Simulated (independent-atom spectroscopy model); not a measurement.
**X-ray fluorescence of PrH₃C₃O₆**

Material: PrH₃C₃O₆, density 3.44 g/cm³ (from a cell in the Crystallography Open Database). Calculated with the Sherman equation for a thick sample under monochromatic light: primary fluorescence only, ideal detector. Only a fixed set of main lines is modelled (Kα, Kβ; from Sc Lℓ, Lη, Lα, Lβ1-4,6,15, Lγ1-3; from Gd Mα and Mβ, which are rough), and Siegbahn partners within 80 eV are merged at their weighted mean. Lines under 1 keV or 0.3 % are left out.

Input settings:

```yaml
task: "xrf"
elements: ["Pr", "H", "C", "O"]
counts: [1, 3, 3, 6]
density: 3.44   # g/cm^3
photon_energy: 17.479   # keV
incidence_angle: 45   # deg
take_off_angle: 45   # deg
```

Conditions: 17.479 keV photons, incidence 45°, take-off 45° from the surface.

| energy (keV) | assignment | relative intensity | depth (μm) |
| --- | --- | --- | --- |
| 4.453 | Pr Lℓ | 3.0 | 8.1 |
| 4.929 | Pr Lη | 1.5 | 10 |
| 5.031 | Pr Lα1,2 | 100.0 | 11 |
| 5.489 | Pr Lβ1 | 71.5 | 13 |
| 5.497 | Pr Lβ4 | 14.5 | 13 |
| 5.593 | Pr Lβ3 | 22.8 | 14 |
| 5.660 | Pr Lβ6 | 1.2 | 14 |
| 5.851 | Pr Lβ2,15 | 22.7 | 15 |
| 6.327 | Pr Lγ1 | 7.2 | 7.7 |
| 6.610 | Pr Lγ2,3 | 4.3 | 6.5 |

The depth is the 1/e sampling depth of each line in this geometry.

No peak is listed for H, C, O: its lines are not excited, lie outside the range or fall under the cut.
